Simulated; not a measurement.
Data sheet: KMgH₃ (DFT)

KMgH$_{3}$:
```xyz
5
Lattice="3.9764 0.0000 0.0000 0.0000 3.9764 0.0000 0.0000 0.0000 3.9764" Properties=species:S:1:pos:R:3 pbc="T T T"
K      0.0000     0.0000     0.0000
Mg     1.9882     1.9882     1.9882
H      1.9882     0.0000     1.9882
H      0.0000     1.9882     1.9882
H      1.9882     1.9882     0.0000
```

Space group Pm-3m (No. 221), cubic perovskite; conventional cell a = b = c = 3.976 Å, α = β = γ = 90.00°.

Method: the unnamed program at the PBEsol level (PAW). Structure relaxed to zero pressure with the same functional. Other levels are named where they apply.

Cell and energy:

```json
{
 "volume_per_atom": "12.57 Å³",
 "density": "1.75 g/cm³",
 "Formation energy from the elements (no fitted shifts)": "-0.29 eV/atom"
}
```

Electronic structure:

```json
{
 "band_gap": "2.36 eV (indirect)",
 "valence_band_maximum": "at X",
 "conduction_band_minimum": "at R",
 "smallest_direct_gap_on_the_standard_path": "4.55 eV",
 "electron_effective_mass": "0.35 mₑ (isotropic)",
 "hole_effective_mass": "0.50, 0.50, 1.6 mₑ (principal values)",
 "HSE06 gap on the PBEsol cell": "3.61 eV"
}
```

Mechanics:

```json
{
 "Bulk modulus (Birch–Murnaghan fit)": "36.5 GPa",
 "Pressure derivative B′": "3.7",
 "Elastic constants (relaxed ions, GPa)": "C11 = 72.4, C12 = 18.6, C44 = 38.9",
 "mechanical_stability": "stable (all eigenvalues of C positive)",
 "hill_bulk_and_shear_moduli": "36.6 and 33.5 GPa",
 "Young's modulus": "77.1 GPa",
 "Poisson's ratio": "0.15",
 "debye_temperature_from_the_elastic_constants": "615 K"
}
```

Dielectric response:

```json
{
  "Electronic dielectric constant ε∞ (DFPT)": "3.70",
  "Static dielectric constant ε0 (ions relaxed, cell fixed)": "9.17",
  "Born charges (a third of the trace)": "K +0.97, Mg +1.86, H -0.94 e"
}
```

Phonons:

```json
{
  "Highest zone-centre frequency (without LO–TO term)": "1208 cm⁻¹",
  "zone_centre_stability": "no imaginary mode at Γ",
  "dynamical_stability_on_the_path": "stable (no imaginary branch)",
  "zero_point_energy": "107.3 meV/atom",
  "Vibrational entropy at 300 K": "14.7 J/(K·mol of atoms)"
}
```

The workflow started from a Materials Project entry (that database holds measured and hypothetical structures alike); the Crystallography Open Database files this formula in space group No. 221, but the cells were not matched. Whether it is the stable phase at ambient conditions was not checked. Symmetry was held in the PBEsol relaxation. The references are the lowest solids computed at this level, not always the standard phases (solids in place of the gases).

Potentials: the later of the program's two PAW sets.
